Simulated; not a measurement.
PdPtC6N6 and its competing phases

Theory: DFT PBE, scalar-relativistic, plane waves, PAW. Settings: cutoff 420 eV, Γ-centred meshes spaced at most about 0.3 Å⁻¹, and about 0.25 Å⁻¹ or finer for metals (2π included), Gaussian smearing. Spin is collinear in cells that carry moments; the others ran without spin or lost their moments.

Formation energies are uncorrected and refer to the elements' standard structures at the same level (N₂ as a molecule).

All energies are static (0 K, no zero-point motion). These runs have no spin–orbit coupling, which can matter for Pt. The reference form of C is held partly by dispersion forces, which this level lacks. Another magnetic order may lie lower.

The competitors are the elements and 6 reference phases of this chemical system (from databases or known types, among them C2N3, C3N4, CN, PdPt, PdPt3), relaxed at the same level; some compounds that the Crystallography Open Database lists aren't among them, so the margin is a lower bound.

The candidate was reached from: cyanide-bridged rock-salt net of two metals, 0 guest cations a cell.

Space group Fm-3m (No. 225). a = 10.750 Å, b = 10.750 Å, c = 10.750 Å, α = 90.00°, β = 90.00°, γ = 90.00°
| atom | site | symmetry | x | y | z |
| --- | --- | --- | --- | --- | --- |
| Pt | 4a | m-3m | 0.0000 | 0.0000 | 0.0000 |
| Pd | 4b | m-3m | 0.5000 | 0.0000 | 0.0000 |
| C | 24e | 4m.m | 0.1879 | 0.0000 | 0.0000 |
| N | 24e | 4m.m | 0.2958 | 0.0000 | 0.0000 |

Question: Into what would it decompose?

Answer: Its formation energy is 0.513 eV/atom. The lowest competing mixture at this composition is this:

```tsv
phase	space group	source	share of atoms	ΔE_f (eV/atom)
C	-	element	0.4286	-0.0002
N₂ gas	-	element	0.4286	0.000
PdPt	R-3m (No. 166)	Materials Project	0.1429	-0.034
```

The lowest database cell of C (-0.0002) lies slightly below the reference, hence the non-zero entry.

The mixture lies at -0.005 eV/atom, and the candidate lies at least 0.52 eV/atom above it. The candidate matches no cell in the subsets of the Crystallography Open Database and the Materials Project at hand. Such a cell could exist only far from equilibrium. It carries parallel moments up to 1.3 μB.
